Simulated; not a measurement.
A run. Input:

Input:
```yaml
crystal:
  lattice:
    - [0.0, 2.166241964, 2.166241964]
    - [2.166241964, 0.0, 2.166241964]
    - [2.166241964, 2.166241964, 0.0]
  atoms:
    - { symbol: Ti, position: [0.0, 0.0, 0.0] }
    - { symbol: C, position: [0.5, 0.5, 0.5] }
kpoints:
  mp_grid: { grid: [16, 16, 16] }
  band_path:
    path:
      - [[0.0, 0.0, 0.0], [0.5, 0.0, 0.5], [0.625, 0.25, 0.625]]  # Γ-X-U
      - [[0.375, 0.375, 0.75], [0.0, 0.0, 0.0], [0.5, 0.5, 0.5], [0.5, 0.25, 0.75], [0.5, 0.0, 0.5]]  # K-Γ-L-W-X
    npoints: 18
basis: { xc_grid: 2 }
hamiltonian:
  xc: pbe
  pseudopotentials: { paw: { folder: ./paw }, kind: paw }
scf:
  n_extra_bands: 8
  convergence: { dr2_threshold: 0.0000000001 }
  occupations: { method: gaussian, width: 0.05 }
checkpoint: { write: metal.run }
output:
  forces: true
  stress: true
  eigenvalues: true
  cutoff_correction: 700 eV
  dos:
    e_range: [-15.0, 12.0]
    de: 0.05
    nscf_kmesh: { grid: [25, 25, 25] }
    projected: { site_lists: { cell: [C, Ti] } }
```

Output (shortened):

```
Pseudopotential: Ti, paw, valence charge 12
Pseudopotential: C, paw, valence charge 4
Functional definition: PBE
Crystal: 2 atoms, lattice volume = 20.331 Å³
Basis set: ecut = 420 eV, 411 PW (Γ), exchange–correlation on 48×48×48 points (8 copies of the dense FFT grid, shifted against one another)
Bands: 16, of which v1, the nominal top of the filled ones, is band 8 counted from 1 (7 counted from 0)
Symmetry: 48 space group operations
Space group: Fm-3m (ITA 225), of the structure as read, at distance tolerance 2.7e-5 Å
k-points: 145 of 4096
SCF iter   1: F=—  HF=-2753.332540 eV  |F-HF|=—  |Δ(HF+E_count)|=         —  Δρ=1.43e-1  dr2=5.46e0  ethr=3.10e-3  ⟨swp⟩=4.7  Hψ=10294  notcnv=0
preconditioner: auto → none
SCF iter   2: F=—  HF=-2752.911433 eV  |F-HF|=—  |Δ(HF+E_count)|=   4.21e-1  Δρ=1.10e-1  dr2=3.30e0  ethr=3.10e-3  ⟨swp⟩=2.0  Hψ=4188  notcnv=0  defer=347
SCF iter   3: F=—  HF=-2752.303379 eV  |F-HF|=—  |Δ(HF+E_count)|=   6.08e-1  Δρ=2.53e-2  dr2=1.79e-1  ethr=3.10e-3  ⟨swp⟩=2.6  Hψ=3377  notcnv=0  defer=347
SCF iter   4: F=—  HF=-2752.273238 eV  |F-HF|=—  |Δ(HF+E_count)|=   3.01e-2  Δρ=2.46e-3  dr2=7.71e-4  ethr=1.12e-3  ⟨swp⟩=2.2  Hψ=3565  notcnv=0  defer=402
SCF iter   5: F=—  HF=-2752.273650 eV  |F-HF|=—  |Δ(HF+E_count)|=   4.12e-4  Δρ=8.04e-4  dr2=1.42e-4  ethr=4.82e-6  ⟨swp⟩=2.5  Hψ=3738  notcnv=0  defer=405
SCF iter   6: F=—  HF=-2752.273620 eV  |F-HF|=—  |Δ(HF+E_count)|=   3.02e-5  Δρ=1.83e-4  dr2=8.10e-6  ethr=8.90e-7  ⟨swp⟩=1.9  Hψ=2579  notcnv=0  defer=405
SCF iter   7: F=—  HF=-2752.273619 eV  |F-HF|=—  |Δ(HF+E_count)|=   7.70e-7  Δρ=3.09e-5  dr2=2.35e-7  ethr=5.06e-8  ⟨swp⟩=1.4  Hψ=2084  notcnv=0  defer=405
SCF iter   8: F=—  HF=-2752.273621 eV  |F-HF|=—  |Δ(HF+E_count)|=   2.06e-6  Δρ=1.96e-6  dr2=9.80e-10  ethr=1.47e-9  ⟨swp⟩=2.0  Hψ=2968  notcnv=0  defer=405
SCF iter   9: F=-2752.273621 eV  HF=-2752.273621 eV  |F-HF|=7.73e-12  |Δ(HF+E_count)|=  1.29e-10  Δρ=2.34e-7  dr2=8.01e-12  ethr=1.00e-12  ⟨swp⟩=8.6  Hψ=9229  notcnv=0
SCF 1 converged in 9 iterations: F = -2752.273621 eV  dr2 = 8.01e-12
NSCF: frozen V_eff on 110 k-points
NSCF: frozen V_eff on 455 k-points
SCF converged after 9 iterations
Free energy (F): -2752.273621 eV
Harris-Foulkes:  -2752.273621 eV  (|F-HF|=7.73e-12)
Internal energy: -2752.272865 eV  (E = F + TS)
E sigma→0 (E₀):  -2752.273243 eV
Entropy (-TS):   -0.000756 eV (-0.378 meV/atom)
Estimated correction to a cutoff of 700 eV: -0.005539 eV
Fermi energy:    14.606741 eV
--- Per-component energies (eV) ---
  E_band       = -112.202148
  E_kinetic    = 366.310846
  E_local      = -829.667494  (includes V_loc(G=0)·N_el)
  E_nonlocal   = 82.866240
  E_hartree    = 326.565889
  E_xc         = -164.622586
  E_vxc        = -205.450583  (∫ρ·V_xc dr)
  E_paw        = -1140.798228  (= ΣΔE_a)
  E_vpaw       = -179.392980  (= ΣTr[D̂ρ^β])
  E_aug_tail   = -0.000057  (compensation charges beyond the density's cutoff)
  E_ewald      = -1392.927476
  E_smearing   = -0.000756  (= −TS)
  E_closure    = 0.000000  (closes the sum)
  Σ components = -2752.273621   (vs F -2752.273621, Δ=0.00e0)
  [band-id]    e_kinetic+e_local+e_nonlocal+2·e_hartree+e_vxc+e_vpaw+e_augmentation_tail = -112.202250   (vs E_band -112.202148, Δ=-1.01e-4)
--- Forces (eV/Å), atoms counted from 1 ---
  atom   1  Ti     0.00000000     0.00000000     0.00000000
  atom   2  C      0.00000000     0.00000000     0.00000000
  max |Σ_I F_I| component: 0.0 eV/Å
--- Stress (GPa, compression-positive) ---
        0.012486       0.000000       0.000000
        0.000000       0.012486       0.000000
        0.000000       0.000000       0.012486
  P = ⅓ Tr σ = 0.0125 GPa (0.125 kbar)
--- Band table (eV; the first three rows and the last of 145) ---
  k-point 0: bands = ["-41.9312", "-17.9707", "-17.9707", "-17.9707", "2.2220", "15.3127", "15.3127", "15.3127", "16.2942", "16.2942", "16.2942", "16.3374", "16.3374", "25.0590", "28.6629", "34.4230"]
  k-point 1: bands = ["-41.9284", "-17.9903", "-17.9725", "-17.9725", "2.3104", "14.8669", "15.1034", "15.1034", "15.6472", "15.6472", "16.5352", "17.3223", "17.3223", "25.2198", "28.6968", "34.3371"]
  k-point 2: bands = ["-41.9206", "-18.0460", "-17.9777", "-17.9777", "2.5701", "13.9883", "14.3332", "14.3332", "15.7292", "15.7292", "16.8658", "18.3846", "18.3846", "25.6098", "28.7112", "34.0193"]
  k-point 144: bands = ["-41.8336", "-18.2737", "-18.2737", "-18.1465", "5.0918", "11.4713", "11.4713", "11.9099", "17.4094", "17.4094", "18.1431", "19.7281", "19.8277", "28.4933", "28.4933", "29.5244"]
```

Cost: roughly 8 core-seconds on shared cores.

Symmetry was held in the PBE relaxation. No spin polarisation was allowed.

Potentials: the earlier of the program's two PAW sets.

The program is a plane-wave DFT code.
